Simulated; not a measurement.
## CdI2-type CmTe2

Level of theory: DFT, PBE+U (U_eff = 4 eV on Cm 5f), scalar-relativistic, collinear spin; plane waves to 420 eV with PAW datasets, Γ-centred 8×8×4 mesh, 0.05 eV Gaussian smearing. The datasets are the program's generated set soft_2.

```
Cm Te
1.0
     4.45604    0.00000    0.00000
    -2.22802    3.85904    0.00000
     0.00000    0.00000    6.58644
Cm Te
1 2
Direct
  0.00000 0.00000 0.00000
  0.33333 0.66667 0.26849
  0.66667 0.33333 0.73151
```

The start was a prototype's sites filled with these elements, not a measured cell.

The geometry is fixed. Moments are started on Cm in several ways. q is the propagation vector of an order in a doubled cell, in units of this cell's reciprocal vectors; doubled cells take an equivalent mesh or are counted from a ferromagnetic run in the same cell, unless said otherwise. Energies count from the first row, the state in which the cell was relaxed.

The starts:
- ferromagnetic
- no spin polarisation
- antiparallel, q = (0, 0, 1/2)
- antiparallel, q = (0, 1/2, 0)

Q: Which start ends lowest?

A: Lowest: antiparallel, q = (0, 0, 1/2).

```json
{"start": "ferromagnetic", "largest typed moment (μB)": "7.57*", "ΔE (meV/atom)": "0.0", "gap on the mesh (eV)": "metal", "P (GPa)": "0.0", "final spin moments (μB)": "Cm 6.88; Te -0.18"}
{"start": "no spin polarisation", "largest typed moment (μB)": "0.00", "ΔE (meV/atom)": "2173.9", "gap on the mesh (eV)": "metal", "P (GPa)": "-1.3", "final spin moments (μB)": "none"}
{"start": "antiparallel, q = (0, 0, 1/2)", "largest typed moment (μB)": "6.00*", "ΔE (meV/atom)": "-2.9", "gap on the mesh (eV)": "metal", "P (GPa)": "0.0", "final spin moments (μB)": "Cm 6.89, -6.89; Te -0.19, 0.19"}
{"start": "antiparallel, q = (0, 1/2, 0)", "largest typed moment (μB)": "6.00*", "ΔE (meV/atom)": "3.0", "gap on the mesh (eV)": "metal", "P (GPa)": "0.0", "final spin moments (μB)": "Cm 6.90, -6.90; Te 0.08, -0.08"}
```

A star marks runs that didn't start from the typed moments alone: they went on from the state of an earlier run.

The next distinct energy lies only 2.9 meV/atom above the lowest at one geometry; relaxing each state, or a finer mesh, could change the order.

The program warned that a state may lie lower still than the lowest row, perhaps of another order.

The program noted a lower state or an instability beside: antiparallel, q = (0, 1/2, 0). The lower rows of the table may be what it saw.

The atoms aren't at rest in: no spin polarisation (forces up to 0.28 eV/Å), so relaxing would lower that row.

The row without spin polarisation prices the pairing of the open shell's electrons, in one of several fillings that the shell can take under U, not a magnetic ordering energy.

Only orders that fit these small cells were tried, so the real crystal's order may be another.

Spin–orbit coupling is left out. Site moments are of spin, integrated over atomic spheres. The structure is layered, and this functional has no dispersion term, so the layers' spacing is poorly fixed, often too long, and so is what hangs on it.

The open shells may stand above their lowest state.

Timing: 6 of the runs behind this (inputs of 3 to 6 atoms) took 19 s to 3.9 min of wall time each (median 73 s), on 2 threads (processor not recorded). For example: PBE+U single point (4 runs, 3 to 6 atoms), 19 s to 1.7 min each; PBE+U fixed-volume relaxation (3 atoms), 1.9 min. This isn't a like-for-like benchmark. The program was a development build.
